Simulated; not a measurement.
Structure search for Lu2MnBr

Computed with DFT PBE, scalar-relativistic, plane waves, PAW. All cells share a 420 eV cutoff and Γ-centred k meshes spaced at most about 0.3 Å⁻¹ (about 0.25 or finer for metals, 2π included). Spin is collinear.

Formation energies are uncorrected and refer to the elements' standard structures at the same level. The references include crystalline Br.

Temperature and zero-point effects are left out. Only the structures computed here compete, so a lower one can exist. No Hubbard U is applied to the 3d shell of Mn. The reference form of Br is held partly by dispersion forces, which this level lacks. The magnetic state reached may not be the lowest.

Invented guesses were relaxed alike, and ends that match in structure, energy and magnetic state were merged. ΔE counts from the first row. Coordination counts Lu or Mn atoms around Br (for each partner element, those within 1.25 times its shortest distance or 1.15 times the sum of covalent radii, where it is the nearest in units of that sum or under 1.3; a plus sign parts groups by distance over the sum of covalent radii). The ends were matched against large subsets of the Crystallography Open Database and the Materials Project, so a missing match doesn't prove that a structure is unreported.

```
#          reached from  type and space group  atoms  Å³/atom  coordination  ΔE (meV/atom)  gap on mesh (eV)                                             moments  in databases
1           random cell       P-6m2 (No. 187)      4     23.7          Br 6              0              0.00                                    parallel, 3.2 μB      no match
2  LiBiS2 type (P4/mmm)      P4/mmm (No. 123)      4     24.0          Br 6            281              0.00                                    parallel, 3.4 μB      no match
3           random cell      P6/mmm (No. 191)      4     29.3        Br 2+6           1150              0.00  parallel, 3.1 μB, with smaller opposite ones on Lu      no match
```

The lowest: Space group P-6m2 (No. 187), hexagonal, a = 3.597 Å, c = 8.461 Å. Lu is surrounded by 3 Mn at 2.84 Å, 3 Br at 3.09 Å, 6 Lu at 3.60 Å and 1 Lu at 3.88 Å; Mn is surrounded by 6 Lu at 2.84 Å and 6 Mn at 3.60 Å; Br has 6 Lu at 3.09 Å and 6 Br at 3.60 Å. Its energy over the elements is −0.32 eV/atom. It lies below the elements, which doesn't yet make it stable against other compounds or structures. An observed structure of this formula, if there is one, may be missing.

```cif
data_structure
_symmetry_space_group_name_H-M 'P-6m2'
_symmetry_Int_Tables_number 187
_cell_length_a 3.5975
_cell_length_b 3.5975
_cell_length_c 8.4605
_cell_angle_alpha 90.000
_cell_angle_beta 90.000
_cell_angle_gamma 120.000
_cell_volume 94.82
loop_
_atom_site_label
_atom_site_type_symbol
_atom_site_symmetry_multiplicity
_atom_site_Wyckoff_symbol
_atom_site_fract_x
_atom_site_fract_y
_atom_site_fract_z
_atom_site_occupancy
Lu1 Lu 2 h 0.33333 0.66667 0.72947 1
Mn1 Mn 1 b 0.00000 0.00000 0.50000 1
Br1 Br 1 e 0.66667 0.33333 0.00000 1
```

The second: Space group P4/mmm (No. 123), tetragonal, a = 4.040 Å, c = 5.876 Å. Lu on its first site is surrounded by 4 Mn at 2.86 Å, 2 Br at 2.94 Å and 12 Lu at 4.04–4.10 Å; around Lu on its second site lie 4 Br at 2.86 Å, 2 Mn at 2.94 Å and 12 Lu at 4.04–4.10 Å; around Mn lie 6 Lu at 2.86–2.94 Å; around Br lie 6 Lu at 2.86–2.94 Å. Counting Lu or Mn atoms around Br, the first and the second both have Br 6. Cells relaxed within their symmetry can be saddle points. Some types were kept out of the candidates beforehand, so the set may lack a known form.
